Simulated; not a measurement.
Starting cell, MoSi$_{2}$ (MoSi2 type, space group I4/mmm):

```yaml
crystal:
  lattice:
    - [-1.60850, 1.60850, 3.93661]
    - [1.60850, -1.60850, 3.93661]
    - [1.60850, 1.60850, -3.93661]
  atoms:
    - { symbol: Mo, position: [0.00000, 0.00000, 0.00000] }
    - { symbol: Si, position: [0.33511, 0.33511, 0.00000] }
    - { symbol: Si, position: [0.66489, 0.66489, 0.00000] }
```

In each cell atom 2 (Si, nearest neighbour Si at 2.596 Å; its periodic images, 3.2 Å or more away, move with it) moves by s·(0.000, 0.000, 1.000) (towards the nearest neighbour), the rest being held.

All values below come from PBE (plane waves to 420 eV, PAW, scalar-relativistic). k mesh 16×16×16 (Γ-centred), Fermi-Dirac smearing 0.05 eV. The energy includes the smearing's −TS. With partly filled bands, energies and forces of such displacements shift with the k mesh and the smearing. MoSi2 is run without spin polarisation. MoSi2 was relaxed with its symmetry unable to fall. The PAW data are the program's earlier set. The zero of ΔE is the undisplaced structure. The last digit holds for this mesh only.

| s (Å) | ΔE (meV/cell) |
|---|---|
| -0.260 | 419.4 |
| -0.208 | 266.4 |
| -0.156 | 149.1 |
| -0.104 | 66.1 |
| -0.052 | 16.5 |
| 0.000 | 0.0 |
| 0.052 | 17.0 |
| 0.104 | 68.4 |
| 0.156 | 155.8 |
| 0.208 | 281.4 |
| 0.260 | 448.1 |

Question: What force constant k = d²E/ds² at s = 0 does the table give?

Answer: 12 eV/Å². It is the second difference of the nearest points, corrected with the next pair.

Question: With k = 12.35 eV/Å² from the forces, is the well harmonic out to s = 0.260 Å?

Answer: ½ks² = 417 meV/cell against the computed 448 meV/cell, so the well is stiffer than harmonic there.

(For displaced atoms, the force is minus the slope of the energy, and its curvature is a force constant, which sets phonon frequencies.)
